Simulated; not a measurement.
## How far is this BeF from the hull?

All numbers below come from DFT PBE+D3(BJ), scalar-relativistic, plane waves, PAW. All cells share a 420 eV cutoff and Γ-centred k meshes spaced at most about 0.3 Å⁻¹ (about 0.25 or finer for metals, 2π included). No spin polarisation.

Energies over the elements count from the elements' standard structures at the same level (F₂ as a molecule), with no fitted energy shifts.

All energies are static (0 K, no zero-point motion).

The competitors are the elements and 1 reference phase of this chemical system (from databases or known types: BeF2), relaxed at the same level; other known phases may be missing.

The candidate was reached from: close-packed anion layers stacked AB, repeated with a shift to C.

```cif
data_structure
_symmetry_space_group_name_H-M 'R-3m:H'
_symmetry_Int_Tables_number 166
_cell_length_a 2.5155
_cell_length_b 2.5155
_cell_length_c 19.5244
_cell_angle_alpha 90.000
_cell_angle_beta 90.000
_cell_angle_gamma 120.000
_cell_volume 107.00
loop_
_atom_site_label
_atom_site_type_symbol
_atom_site_symmetry_multiplicity
_atom_site_Wyckoff_symbol
_atom_site_fract_x
_atom_site_fract_y
_atom_site_fract_z
_atom_site_occupancy
Be1 Be 6 c 0.66667 0.33333 0.71587 1
F1 F 6 c 0.00000 0.00000 0.76319 1
```

The lowest competing mixture at this composition:

```
phase       space group             source  share of atoms  ΔE_f (eV/atom)
   Be                 -            element          0.2500           0.000
 BeF2  P3_121 (No. 152)  Materials Project          0.7500          -3.209
```

Task: What are the hull's energy here, the candidate's formation energy and its margin?

Result: The hull lies at -2.407 eV/atom, the weighted sum of the last column. The candidate has -1.779 eV/atom, which is 0.63 eV/atom above it. The candidate matches no cell in the subsets of the Crystallography Open Database and the Materials Project at hand. The margin is far too high for a likely synthesis.
